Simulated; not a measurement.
Values for one crystal, relaxed and computed with PBEsol in a plane-wave PAW code; other levels are named.

| Item | Value |
|---|---|
| Volume per atom | 12.72 Å³ |
| Band gap | 7.12 eV (indirect) |
| Electronic dielectric constant ε∞ (DFPT) | 2.12 |
| Valence-band maximum | at R |
| Hill bulk and shear moduli | 72.3 and 46.8 GPa |
| Highest zone-centre frequency (without LO–TO term) | 13.84 THz |
| Bulk modulus (Birch–Murnaghan fit) | 72.3 GPa |

### Question
Which compound is it?
(A) SrO, rock salt
(B) KMgF3, cubic perovskite
(C) ScF3, ReO3 type
(D) AlGa3N4, Pm (Pearson symbol mP8)

### Answer
B, KMgF3, cubic perovskite

Space group Pm-3m (cubic perovskite). Symmetry was held in the PBEsol relaxation; phonons on a q-mesh show no instability.

Potentials: the later of the program's two PAW sets.
